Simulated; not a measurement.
An unnamed-code run. Input:

Unnamed-code input:
```yaml
crystal:
  lattice:
    - [1.8918911635, 1.0922838725, 9.299862721]
    - [-1.8918911635, 1.0922838725, 9.299862721]
    - [0.0, -2.184567745, 9.299862721]
  atoms:
    - { symbol: Zn, position: [0.0000135852, 0.0000135852, 0.0000135852] }
    - { symbol: Zn, position: [0.7777031211, 0.7777031211, 0.7777031211] }
    - { symbol: Zn, position: [0.555427068, 0.555427068, 0.555427068] }
    - { symbol: S, position: [0.9167350601, 0.9167350601, 0.9167350601] }
    - { symbol: S, position: [0.4721737094, 0.4721737094, 0.4721737094] }
    - { symbol: S, position: [0.6946044561, 0.6946044561, 0.6946044561] }
kpoints:
  mp_grid: { grid: [9, 9, 9] }
  band_path:
    path:
      - [[0.0, 0.0, 0.0], [0.5, 0.5, 0.5], [0.8241367458, 0.1758632542, 0.5]]  # Γ-T-H_2
      - [[0.5, -0.1758632542, 0.1758632542], [0.5, 0.0, 0.0], [0.0, 0.0, 0.0], [0.3379316271, -0.3379316271, 0.0]]  # H_0-L-Γ-S_0
      - [[0.6620683729, 0.0, 0.3379316271], [0.5, 0.0, 0.5], [0.0, 0.0, 0.0]]  # S_2-F-Γ
      - [VBM, CBM]
    npoints: 16
basis: { xc_grid: 2 }
hamiltonian:
  xc: pbesol
  pseudopotentials: { kind: paw }
scf:
  n_extra_bands: 12
  convergence: { dr2_threshold: 0.0000000001 }
  occupations: { method: fixed }
checkpoint: { write: static.run }
output:
  forces: true
  stress: true
  eigenvalues: true
  cutoff_correction: 700 eV
  dos:
    e_range: [-15.0, 12.0]
    de: 0.05
    nscf_kmesh: { grid: [13, 13, 13] }
    projected: { site_lists: { cell: [S, Zn] } }
```

Output (shortened):

```
basis.fft_grid_basis auto: the FFT boxes are laid along the combinations [[1, 0, -1], [0, 1, -1], [0, 0, 1]] of the cell's own vectors, 3.784, 3.784 and 9.553 …
Pseudopotentials: kind: paw
Pseudopotential: Zn, paw, valence charge 12
Pseudopotential: S, paw, valence charge 6
Functional definition: PBEsol
Crystal: 6 atoms, lattice volume = 115.308 Å³
Basis set: ecut = 420 eV, 2269 PW (Γ), FFT grids on a1−a3, a2−a3, a3, exchange–correlation on 54×54×128 points (8 copies of the dense FFT grid, shifted against one another)
Bands: 39, of which v1, the nominal top of the filled ones, is band 27 counted from 1 (26 counted from 0)
Symmetry: 6 space group operations
Space group: R3m (ITA 160), of the structure as read, at distance tolerance 4.9e-5 Å
k-points: 85 of 729 (time reversal used)
PAW frozen core: Zn, regenerated for the run's functional, and the local potential with it
PAW frozen core: S, regenerated for the run's functional, and the local potential with it
Initial wavefunctions: pseudopotential atomic-orbital guess
Eigensolver: davidson
Functional: x = pbesol(κ = 0.804, μ = 0.12345679012345678), c = pbesol(β = 0.046)
SCF iter   1: F=—  HF=-12502.324610 eV  |F-HF|=—  |Δ(HF+E_count)|=         —  Δρ=5.49e-3  dr2=3.98e-2  ethr=1.77e-3  ⟨swp⟩=5.5  Hψ=13057  notcnv=0  defer=767
all-band conjugate gradients solve this SCF's bands
preconditioner: auto → Resta (q_TF=auto, 2.404 Å⁻¹)
SCF iter   2: F=—  HF=-12502.313659 eV  |F-HF|=—  |Δ(HF+E_count)|=   1.10e-2  Δρ=2.00e-3  dr2=7.94e-3  ethr=7.37e-5  ⟨swp⟩=3.0  Hψ=6335  notcnv=0  defer=850
SCF iter   3: F=—  HF=-12502.312203 eV  |F-HF|=—  |Δ(HF+E_count)|=   1.46e-3  Δρ=1.55e-3  dr2=1.82e-3  ethr=1.47e-5  ⟨swp⟩=2.0  Hψ=5120  notcnv=0  defer=850
SCF iter   4: F=—  HF=-12502.311479 eV  |F-HF|=—  |Δ(HF+E_count)|=   7.24e-4  Δρ=3.86e-4  dr2=1.67e-4  ethr=3.36e-6  ⟨swp⟩=2.0  Hψ=5036  notcnv=0  defer=850
SCF iter   5: F=—  HF=-12502.311550 eV  |F-HF|=—  |Δ(HF+E_count)|=   7.09e-5  Δρ=8.64e-5  dr2=1.37e-5  ethr=3.10e-7  ⟨swp⟩=3.0  Hψ=5199  notcnv=0  defer=512
SCF iter   6: F=—  HF=-12502.311553 eV  |F-HF|=—  |Δ(HF+E_count)|=   3.50e-6  Δρ=3.97e-5  dr2=1.51e-6  ethr=2.54e-8  ⟨swp⟩=2.0  Hψ=5121  notcnv=0  defer=489
SCF iter   7: F=—  HF=-12502.311555 eV  |F-HF|=—  |Δ(HF+E_count)|=   2.27e-6  Δρ=8.77e-6  dr2=9.00e-8  ethr=2.81e-9  ⟨swp⟩=2.0  Hψ=4873  notcnv=0  defer=489
SCF iter   8: F=—  HF=-12502.311555 eV  |F-HF|=—  |Δ(HF+E_count)|=   9.78e-8  Δρ=1.04e-5  dr2=7.46e-8  ethr=1.67e-10  ⟨swp⟩=2.0  Hψ=5121  notcnv=0  defer=489
SCF iter  11: F=-12502.311555 eV  HF=-12502.311555 eV  |F-HF|=1.82e-12  |Δ(HF+E_count)|=  2.09e-10  Δρ=1.93e-7  dr2=5.33e-11  ethr=1.00e-12  ⟨swp⟩=10.8  Hψ=18950  notcnv=0
SCF 1 converged in 11 iterations: F = -12502.311555 eV  dr2 = 5.33e-11
NSCF: frozen V_eff on 32 k-points
NSCF: frozen V_eff on 32 k-points
NSCF: frozen V_eff on 25 k-points
NSCF: frozen V_eff on 3 k-points
NSCF: frozen V_eff on 3 k-points
NSCF: frozen V_eff on 3 k-points
NSCF: frozen V_eff on 3 k-points
NSCF: frozen V_eff on 3 k-points
NSCF: frozen V_eff on 132 k-points
NSCF: frozen V_eff on 231 k-points
SCF converged after 11 iterations
Free energy (F): -12502.311555 eV
Harris-Foulkes:  -12502.311555 eV  (|F-HF|=1.82e-12)
Internal energy: -12502.311555 eV  (E = F + TS)
E sigma→0 (E₀):  -12502.311555 eV
Estimated correction to a cutoff of 700 eV: -0.008856 eV
Fermi energy:    6.045165 eV
--- Per-component energies (eV) ---
  E_band       = 21.722638
  E_kinetic    = 715.975302
  E_local      = -6079.841931  (includes V_loc(G=0)·N_el)
  E_nonlocal   = 1931.634233
  E_hartree    = 2538.926141
  E_xc         = -696.398445
  E_vxc        = -421.020430  (∫ρ·V_xc dr)
  E_paw        = -7125.123046  (= ΣΔE_a)
  E_vpaw       = -1202.875275  (= ΣTr[D̂ρ^β])
  E_aug_tail   = -0.001112  (compensation charges beyond the density's cutoff)
  E_ewald      = -3790.060608
  E_core_change = 2.577913  (= ΣΔE_core)
  E_smearing   =  0.000000  (= −TS)
  E_closure    =  0.000000  (closes the sum)
  Σ components = -12502.311555   (vs F -12502.311555, Δ=0.00e0)
  [band-id]    e_kinetic+e_local+e_nonlocal+2·e_hartree+e_vxc+e_vpaw+e_augmentation_tail = 21.723066   (vs E_band 21.722638, Δ=4.28e-4)
--- Forces (eV/Å), atoms counted from 1 ---
  atom   1  Zn     0.00000000     0.00000000     0.00007751
  atom   2  Zn     0.00000000     0.00000000     0.00012511
  atom   3  Zn     0.00000000     0.00000000     0.00002177
  atom   4  S      0.00000000     0.00000000    -0.00011424
  atom   5  S      0.00000000     0.00000000     0.00010974
  atom   6  S      0.00000000     0.00000000    -0.00022020
  max |Σ_I F_I| component: 2.96e-7 eV/Å
--- Stress (GPa, compression-positive) ---
        0.004222       0.000000       0.000000
        0.000000       0.004222       0.000000
        0.000000       0.000000       0.006588
  P = ⅓ Tr σ = 0.0050 GPa (0.050 kbar)
  The stress holds the Pulay correction. Without it, at fixed plane waves, as pw.x and ABINIT print it: P = -0.0594 GPa
  The stress includes an estimate of the error left by incomplete SCF convergence (largest component  0.0000 GPa; it does not cover the PAW one-centre terms).
--- Band table (eV; the first three rows and the last of 85) ---
  k-point 0: bands = ["-7.3152", "-6.6100", "-6.6003", "-0.4438", "-0.4337", "-0.4337", "-0.3658", "-0.3658", "-0.3555", "-0.3555", "-0.3245", "-0.3135", "0.0564", "0.0564", "0.0943", "0.0943", "0.1161", "0.1161", "1.9944", "2.0086", "5.3248", "5.3248", "5.3302", "5.3302", "5.9851", "6.0452", "6.0452", "8.1767", "9.2830", "9.4393", "12.2320", "12.2320", "12.3993", "12.8311", "12.8311", "13.2579", "13.2579", "13.7721", "13.8654"]
  k-point 1: bands = ["-7.2259", "-6.5774", "-6.5078", "-0.4441", "-0.4264", "-0.4162", "-0.3862", "-0.3577", "-0.3422", "-0.3318", "-0.3100", "-0.2719", "0.0472", "0.0535", "0.0970", "0.0985", "0.1190", "0.1276", "1.9042", "2.1898", "4.6183", "4.8299", "5.1055", "5.1790", "5.2683", "5.8747", "5.9343", "8.8604", "9.8648", "10.0348", "11.9055", "12.1805", "12.4691", "12.6475", "12.8216", "13.2053", "13.6116", "13.7064", "14.0968"]
  k-point 2: bands = ["-6.9800", "-6.4364", "-6.3236", "-0.4654", "-0.4230", "-0.3808", "-0.3758", "-0.3208", "-0.2813", "-0.2708", "-0.2652", "-0.1936", "0.0341", "0.0565", "0.1044", "0.1089", "0.1266", "0.1629", "1.8408", "2.2850", "3.4604", "3.9187", "4.0726", "4.6750", "4.7735", "5.5501", "5.6515", "9.6475", "10.2929", "10.4972", "11.5685", "11.9014", "12.5770", "12.8689", "13.1390", "13.7048", "14.1163", "14.1565", "14.5022"]
  k-point 84: bands = ["-7.0324", "-7.0013", "-6.2689", "-0.4684", "-0.4572", "-0.4022", "-0.3944", "-0.3843", "-0.3780", "-0.3286", "-0.3098", "0.0438", "0.0560", "0.0707", "0.0799", "0.0861", "0.1275", "0.3218", "0.6314", "4.0245", "4.1427", "4.4758", "4.9175", "5.3385", "5.4049", "5.5514", "5.7420", "9.7198", "9.7514", "9.9315", "11.6350", "11.7875", "12.5359", "12.6577", "12.9243", "12.9738", "13.0757", "13.7083", "14.7934"]
  band table: 39 of 39 bands, residual norms ≤ 1.0e-3 eV
```

Cost: about 70 core-seconds (a rough figure) on shared cores.

The first step of the workflow began from a Materials Project structure, measured or hypothetical; the Crystallography Open Database files this formula in space group No. 160, but the cells were not matched. It is not the phase usual at ambient conditions (space group No. 186, 216). The PBEsol relaxation kept the symmetry of its start; whether a distortion lowers the energy is not shown.

Potentials: the later of the program's two PAW sets.

The unnamed code is a plane-wave DFT program.
